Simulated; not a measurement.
Given:

ZnO:
```
CELL_PARAMETERS angstrom
      3.23124     0.00000     0.00000
     -1.61562     2.79833     0.00000
      0.00000     0.00000     5.21507
ATOMIC_POSITIONS crystal
  Zn 0.66667 0.33333 0.50064
  Zn 0.33333 0.66667 0.00064
  O  0.66667 0.33333 0.87967
  O  0.33333 0.66667 0.37967
```

This is the PBEsol-relaxed structure. Tensor components refer to the Cartesian frame of this cell.

**Question.** All from DFT-PBEsol with PAW potentials, unless another level is named. Predict the hole effective mass, band 1 of 2 at the edge.

**Answer.** 2.6 along x, 2.8 along z (mₑ).

**Question.** Next, the formation energy from the elements (no fitted shifts)?

**Answer.** -1.43 eV/atom.

**Question.** Next, the weight of the conduction-edge state by species (Voronoi cells)?

**Answer.** Zn 55 %, O 45 %.

Space group P6_3mc (wurtzite). Symmetry was held in the PBEsol relaxation. The references are the lowest solids computed at this level, not always the standard phases (solids in place of the gases).

Potentials: the earlier of the program's two PAW sets. The files were generated under PBE; for other functionals the program regenerates the frozen cores, and for LDA and PBEsol the local potential too.

Edges and masses are those of Kohn–Sham bands, whose gap is no quasiparticle gap.
